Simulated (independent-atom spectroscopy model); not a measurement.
CeMnNi₄: photoelectron survey

Material: CeMnNi₄, density 8.563 g/cm³ (from a DFT-relaxed cell). Simulated survey. Each area is atoms × Dirac-Hartree-Slater cross section × dipole angular factor (unpolarised light) × TPP-2M mean free path, with flat transmission and tabulated elemental binding energies, so there are no chemical shifts. The TPP-2M gap parameter is set to 0, which shortens the paths if the solid is an insulator. At this photon energy non-dipole terms are ignored and TPP-2M is extrapolated. Listed are full shells bound by more than 14 eV, with kinetic energy above 150 eV and area above 1 % of the strongest (a doublet is listed only if both partners pass the cuts on binding and kinetic energy, and then whole if its stronger partner passes 1 %); Auger lines and the 2s levels of N, O and F are left out, and shallow levels are bands in real solids.

Conditions: photon energy 9251.7 eV, 45° between source and analyser.

```
binding energy (eV)  assignment  relative intensity
               66.2    Ni 3p3/2                 3.2
               68.0    Ni 3p1/2                 1.8
               82.3       Mn 3s                 1.1
              109.0       Ce 4d                 3.4
              110.8       Ni 3s                 6.6
              206.5    Ce 4p3/2                 5.8
              223.2    Ce 4p1/2                 3.4
              291.0       Ce 4s                 4.0
              638.7    Mn 2p3/2                 3.2
              649.9    Mn 2p1/2                 1.7
              769.1       Mn 2s                 7.3
              852.7    Ni 2p3/2                22.9
              870.0    Ni 2p1/2                12.5
              883.8    Ce 3d5/2                 9.4
              902.4    Ce 3d3/2                 6.9
             1008.6       Ni 2s                41.6
             1187.0    Ce 3p3/2                24.9
             1274.0    Ce 3p1/2                14.6
             1436.0       Ce 3s                14.9
             5723.0    Ce 2p3/2                79.0
             6164.0    Ce 2p1/2                42.8
             6539.0       Mn 1s                39.9
             6548.0       Ce 2s                27.8
             8333.0       Ni 1s               100.0
```

Question: How do the shares of the listed intensity compare with the atomic fractions?

Answer: Ce: 49.5 % of the intensity, 16.7 % of the atoms; Ni: 39.4 % of the intensity, 66.7 % of the atoms; Mn: 11.1 % of the intensity, 16.7 % of the atoms. Subshell cross sections and mean free paths differ from peak to peak.
